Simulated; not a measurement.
Mg2Si (antifluorite type, space group Fm-3m): map of one atom of the cell

Relaxed Mg2Si (antifluorite type, space group Fm-3m):

```xyz
3
Lattice="0.0000 3.1698 3.1698 3.1698 0.0000 3.1698 3.1698 3.1698 0.0000" Properties=species:S:1:pos:R:3 pbc="T T T"
Si     0.0000     0.0000     0.0000
Mg     1.5849     1.5849     1.5849
Mg     4.7548     4.7548     4.7548
```

Two-dimensional scan of atom 1 (Si, nearest neighbour Mg at 2.745 Å; its periodic images, 4.5 Å or more away, move with it): u runs along (1.000, 0.000, 0.000), v along (0.000, 0.000, 1.000) (Cartesian). Cell and other atoms are fixed.

Calculation: r2SCAN (plane waves to 500 eV, PAW, scalar-relativistic). k mesh 7×7×7 (Γ-centred), Fermi-Dirac smearing 0.05 eV. E stands for the smeared free energy. Fu and Fv are the components of the force on the atom. Mg2Si was relaxed with its symmetry unable to fall. The PAW data are the program's earlier set. The zero of ΔE is the undisplaced structure. Axes are in Å.

ΔE (meV/cell), with u across and v down:

| v \ u | -0.410 | -0.205 | 0.000 | 0.205 | 0.410 |
|---|---|---|---|---|---|
| -0.410 | 1067 | 595 | 434 | 595 | 1067 |
| -0.205 | 595 | 234 | 110 | 234 | 595 |
| 0.000 | 434 | 110 | 0 | 110 | 434 |
| 0.205 | 595 | 234 | 110 | 234 | 595 |
| 0.410 | 1067 | 595 | 434 | 595 | 1067 |

Fv (eV/Å), with u across and v down:

```
v \ u   -0.410  -0.205  0.000  0.205  0.410
------  ------  ------  -----  -----  -----
-0.410    3.00    2.30   2.06   2.30   3.00
-0.205    1.56    1.20   1.07   1.20   1.56
0.000     0.00    0.00   0.00   0.00   0.00
0.205    -1.56   -1.20  -1.07  -1.20  -1.56
0.410    -3.00   -2.30  -2.06  -2.30  -3.00
```

What the scan shows:

- Principal force constants in the plane (five-point differences of the forces): 5.3 eV/Å², isotropic
- Centre of the map: a minimum
- Lowest place on the grid: u = 0.000 Å, v = 0.000 Å (0 meV/cell)
- Highest place on the grid, met at several equal points: u = -0.410 Å, v = -0.410 Å; u = 0.410 Å, v = -0.410 Å; u = -0.410 Å, v = 0.410 Å; u = 0.410 Å, v = 0.410 Å (1067 meV/cell)

(For displaced atoms, the force is minus the slope of the energy, and its curvature is a force constant, which sets phonon frequencies.)
